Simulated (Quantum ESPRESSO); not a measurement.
# Ba2CaMoO6 (Fm-3m) under strain

```xyz
10
Lattice="0.0000 4.2503 4.2503 4.2503 0.0000 4.2503 4.2503 4.2503 0.0000" Properties=species:S:1:pos:R:3 pbc="T T T"
Ba     6.3755     6.3755     6.3755
Ba     2.1252     2.1252     2.1252
Ca     0.0000     0.0000     0.0000
Mo     4.2503     4.2503     4.2503
O      4.2503     4.2503     6.2034
O      4.2503     4.2503     2.2972
O      6.2034     4.2503     4.2503
O      2.2972     4.2503     4.2503
O      4.2503     6.2034     4.2503
O      4.2503     2.2972     4.2503
```
The cell comes from the Materials Project (a computed structure). It is Ba2CaMoO6 in Fm-3m; whether this form has been observed was not checked. Stability against distortions was not tested. Forces on the atoms reach 0.46 eV/Å at this level. The run has no spin polarisation.

Isotropic strain: all lattice vectors are scaled together, so the volume changes by about three times as much; fractional positions kept.

Method: field gradients by a PBE PAW density (pw.x of a modified build of Quantum ESPRESSO, JTH datasets) with the all-electron reconstruction of Petrilli and co-workers, 22.5 Ha, k-mesh 5×5×5 through Γ. Values are those of the named site's first atom. Cores are frozen. Against all-electron runs on small test molecules, this scheme's |Vzz| missed by +6 % on Mo, −2 to +6 % on O. Ba, Ca had no test against all-electron runs. Spin–orbit coupling is left out, a limit on Ba. The structure is static (0 K, no zero-point motion).

Unchanged cell: Vzz O (a.u.) = -0.034.

Q: How do these values move along the path (lattice scale factor: 0.98, 1.02)?

A: 
```json
[
 {"lattice scale factor": "0.98", "Vzz O (a.u.)": "-0.105"},
 {"lattice scale factor": "1", "Vzz O (a.u.)": "-0.034"},
 {"lattice scale factor": "1.02", "Vzz O (a.u.)": "0.033"}
]
```
